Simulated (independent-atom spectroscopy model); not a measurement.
# SI₂O₆: calculated X-ray and electron spectroscopy data

Density 4.293 g/cm³ (from a DFT-relaxed cell); formula mass 382 g/mol; mass fractions S 8.4 %, I 66.5 %, O 25.1 %.

**Electron mean free paths.** Calculated: TPP-2M for λ, Dirac partial waves of free atoms for elastic scattering, and the effective attenuation length L = λ(1 − 0.738 ω), ω being the single-scattering albedo. The TPP-2M gap parameter is set to 0, which shortens the paths if the solid is an insulator. Both formulas are extrapolated above 2 keV.

TPP-2M valence count per formula unit: 56; free-electron plasmon energy 22.9 eV.

| energy (eV) | inelastic λ (nm) | elastic (nm) | transport (nm) | albedo | attenuation length (nm) |
| --- | --- | --- | --- | --- | --- |
| 695 | 1.55 | 1.15 | 5.55 | 0.218 | 1.30 |
| 700 | 1.56 | 1.16 | 5.59 | 0.218 | 1.31 |
| 1000 | 2.03 | 1.43 | 8.61 | 0.191 | 1.75 |
| 1200 | 2.34 | 1.60 | 10.9 | 0.177 | 2.03 |
| 3000 | 4.85 | 2.85 | 37.9 | 0.114 | 4.45 |
| 5000 | 7.40 | 4.01 | 80.1 | 0.085 | 6.94 |
| 8000 | 11.0 | 5.56 | 164 | 0.063 | 10.5 |
| 8660 | 11.8 | 5.88 | 185 | 0.060 | 11.2 |

**Photoelectron survey.** Simulated survey. Each area is atoms × Dirac-Hartree-Slater cross section × dipole angular factor (unpolarised light) × TPP-2M mean free path, with flat transmission and tabulated elemental binding energies, so there are no chemical shifts. The TPP-2M gap parameter is set to 0, which shortens the paths if the solid is an insulator. At this photon energy non-dipole terms are ignored and TPP-2M is extrapolated. Listed are full shells bound by more than 14 eV, with kinetic energy above 150 eV and area above 1 % of the strongest (a doublet is listed only if both partners pass the cuts on binding and kinetic energy, and then whole if its stronger partner passes 1 %); Auger lines and the 2s levels of N, O and F are left out, and shallow levels are bands in real solids.

Conditions: photon energy 5414.7 eV, 54.7° between source and analyser.

```tsv
binding energy (eV)	assignment	relative intensity
48.9	I 4d5/2	4.3
50.6	I 4d3/2	3.1
123.0	I 4p	17.8
186.0	I 4s	7.2
230.9	S 2s	2.6
532.0	O 1s	15.9
619.3	I 3d5/2	25.2
630.8	I 3d3/2	18.1
875.0	I 3p3/2	52.9
931.0	I 3p1/2	29.1
1072.0	I 3s	28.0
2472.0	S 1s	25.8
4557.0	I 2p3/2	100.0
4852.0	I 2p1/2	41.0
5188.0	I 2s	13.4
```

**Photon attenuation.** Mixture-rule values, computed from tabulated elemental coefficients (Elam et al. 2002): photoabsorption, coherent and incoherent scattering.

| hν (keV) | μ/ρ (cm²/g) | half-value layer (mm) | photo (%) | coherent (%) | incoherent (%) |
| --- | --- | --- | --- | --- | --- |
| 8.048 | 201.8 | 0.00800 | 98.8 | 1.2 | 0.0 |
| 40 | 14.83 | 0.109 | 96.9 | 2.3 | 0.8 |
| 100 | 1.347 | 1.20 | 85.4 | 5.5 | 9.0 |
| 108 | 1.110 | 1.46 | 83.3 | 5.9 | 10.9 |
| 121 | 0.8395 | 1.92 | 79.6 | 6.3 | 14.1 |
| 122.1 | 0.8214 | 1.97 | 79.3 | 6.4 | 14.4 |
| 300 | 0.1538 | 10.5 | 33.1 | 6.5 | 60.4 |
| 356 | 0.1267 | 12.7 | 25.3 | 5.7 | 69.1 |
| 511 | 0.09228 | 17.5 | 13.6 | 3.9 | 82.6 |
| 742 | 0.07182 | 22.5 | 7.2 | 2.4 | 90.4 |

**X-ray fluorescence.** Calculated with the Sherman equation for a thick sample under monochromatic light: primary fluorescence only, ideal detector. Only a fixed set of main lines is modelled (Kα, Kβ; from Sc Lℓ, Lη, Lα, Lβ1-4,6,15, Lγ1-3; from Gd Mα and Mβ, which are rough), and Siegbahn partners within 80 eV are merged at their weighted mean. Lines under 1 keV or 0.3 % are left out.

Conditions: 59.54 keV photons, incidence 45°, take-off 45° from the surface.

| energy (keV) | assignment | relative intensity | depth (μm) |
| --- | --- | --- | --- |
| 3.936 | I Lα1,2 | 0.35 | 4.9 |
| 28.317 | I Kα2 | 53.1 | 140 |
| 28.612 | I Kα1 | 100.0 | 140 |
| 32.276 | I Kβ1,3 | 34.1 | 160 |
| 33.047 | I Kβ2 | 7.1 | 170 |

The depth is the 1/e sampling depth of each line in this geometry.
